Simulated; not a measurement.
BeSe:
```
CELL_PARAMETERS angstrom
      3.61512     0.00000     0.00000
     -1.80756     3.13079     0.00000
      0.00000     0.00000     5.96395
ATOMIC_POSITIONS crystal
  Be 0.33333 0.66667 0.99936
  Se 0.66667 0.33333 0.12564
  Be 0.66667 0.33333 0.49936
  Se 0.33333 0.66667 0.62564
```

Relaxed with PBEsol. Special points in fractions of this cell's reciprocal vectors: Γ (0.000, 0.000, 0.000); M (0.500, 0.000, 0.000); K (0.333, 0.333, 0.000); A (0.000, 0.000, 0.500); L (0.500, 0.000, 0.500); H (0.333, 0.333, 0.500).

Problem. List the band energies nearest the valence-band maximum at these points for DFT-PBEsol with PAW potentials.

Solution. In eV from the valence-band maximum; about four levels below and three above (degenerate sets whole), none deeper than 8.9 eV; points with the same levels are listed once.

```csv
k,below,above
Γ,-1.20 -1.20 -0.18 0.00 0.00,3.97 4.21 4.75 4.75
M,-3.92 -2.76 -2.41 -1.18,3.25 4.67 5.46
K,-4.34 -4.34 -3.06 -3.06 -3.02,3.09 7.78 7.78
A,-0.67 -0.67 -0.67 -0.67,4.37 4.37 5.57 5.57 5.57 5.57
L,-2.10 -2.10 -2.09 -2.09,3.31 3.31 4.88 4.88
H,-4.15 -4.15 -1.70 -1.70,4.50 4.50 6.02 6.02
```

Space group P6_3mc (wurtzite). The start of the workflow was typed in or built on a structure type; neither database checked (COD, Materials Project) lists it. COD files the formula under space group No. 216, so this cell is another polymorph or a model. Its standing as an ambient phase is unchecked. The PBEsol relaxation kept the symmetry of its start; of distortions, only those at the zone centre were tested. Scalar-relativistic: spin–orbit coupling is off unless named, which matters more the heavier the elements.

Potentials: the earlier of the program's two PAW sets. The files were generated under PBE; for other functionals the program regenerates the frozen cores, and for LDA and PBEsol the local potential too.
